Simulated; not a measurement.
# RaSe (rocksalt structure)

Method: PBE, scalar-relativistic; no spin polarisation; PAW, 600 eV, Γ-centred 8×8×8 mesh, 0.05 eV Gaussian smearing; PAW files: the program's generated set soft_2.

```
Ra Se
1.0
     0.00000    3.42861    3.42861
     3.42861    0.00000    3.42861
     3.42861    3.42861    0.00000
Ra Se
1 1
Direct
  0.50000 0.50000 0.50000
  0.00000 0.00000 0.00000
```

The structure was built from a prototype; whether the compound forms in it isn't claimed.

The cell is relaxed to zero pressure at this level.

The cell has space group Fm-3m (read at 0.01 Å). In it the stress is 0.01, 0.01, 0.01, 0.00, 0.00, 0.00 GPa and the largest force component 0.000 eV/Å. Each change below starts from this cell, without further relaxation. Stress is in GPa, positive in compression, in the order xx, yy, zz, yz, xz, xy; energies are counted from the cell above.

Q: One atom was moved along a Cartesian axis, and these forces appeared. Which atom, and about how far?
```
atom  Fx (eV/Å)      Fy     Fz
 Ra1      0.000   0.208  0.000
 Se2      0.000  -0.208  0.000
```

A: Atom 2 (Se) is moved by 0.12 Å along y; the energy changes by 12.1 meV per cell. Moving the other atom the opposite way is the same thing.

Q: What happens when atom 1 (Ra) is moved by 0.12 Å along y?

A: The energy changes by 12.1 meV per cell, and the force on it along the shift is -0.208 eV/Å (−F/u = 1.73 eV/Å²). Stress: -0.04, 0.40, -0.04, 0.00, 0.00, 0.00. The gap on the mesh goes from 2.25 eV to 2.26 eV.
| atom | Fx (eV/Å) | Fy | Fz |
| --- | --- | --- | --- |
| Ra1 | 0.000 | -0.208 | 0.000 |
| Se2 | 0.000 | 0.208 | 0.000 |
In a harmonic crystal the energy would rise by −½F·u = ½ × 1.73 × 0.12² eV = 12.5 meV, which matches.

Q: A single strain component, atoms carried along, gave the stress -0.24, -1.29, -0.24, 0.00, 0.00, 0.00. Which component, and about how large?

A: An engineering strain of 2 % in yy; the energy changes by 6.8 meV per cell.

Q: A single strain component, atoms carried along, gave the stress 0.00, 0.01, 0.01, -0.27, 0.00, 0.00. Which component, and about how large?

A: An engineering strain of 2 % in yz; the energy changes by 1.4 meV per cell.

Q: All atoms and the cell are disturbed at random:
```
CELL_PARAMETERS angstrom
0.00129 3.44443 3.49786
3.42509 0.05168 3.44747
3.40519 3.37413 0.07159
ATOMIC_POSITIONS crystal
Ra 0.49186 0.49709 0.51499
Se 0.00814 0.00291 0.98501
```
Give the energy change, the stress and the forces.

A: 20.5 meV per cell; stress 0.61, 1.10, 0.17, -0.45, -0.04, 0.04 GPa. The gap on the mesh goes from 2.25 eV to 2.21 eV.
```tsv
atom	Fx (eV/Å)	Fy	Fz
Ra1	-0.143	-0.088	0.111
Se2	0.143	0.088	-0.111
```

Q: All atoms and the cell are disturbed at random:
```
CELL_PARAMETERS angstrom
0.01599 3.42332 3.48075
3.51653 0.00664 3.49010
3.48657 3.40271 0.03661
ATOMIC_POSITIONS crystal
Ra 0.49766 0.46026 0.53266
Se 0.00234 0.03974 0.96734
```
Give the energy change, the stress and the forces.

A: 117.1 meV per cell; stress -1.45, 0.94, 1.07, 0.24, -0.21, 0.09 GPa. The gap on the mesh goes from 2.25 eV to 2.33 eV.
```
atom  Fx (eV/Å)      Fy      Fz
 Ra1      0.051  -0.402   0.500
 Se2     -0.051   0.402  -0.500
```

Semilocal functionals underestimate band gaps, commonly by a third or more. Spin–orbit coupling, which matters for such heavy elements, is left out.

Cost: 7 timed runs behind this (PBE single point; inputs of 2 atoms) took 14 to 91 s of wall time each (median 23 s), on 2 threads (processor not recorded). Launch command: `dft run input.yaml --threads 2 --pin off --max-ram 2662MiB --backend cpu --events-out ev --progress --plain --runs-dir out`. The program was a development build.
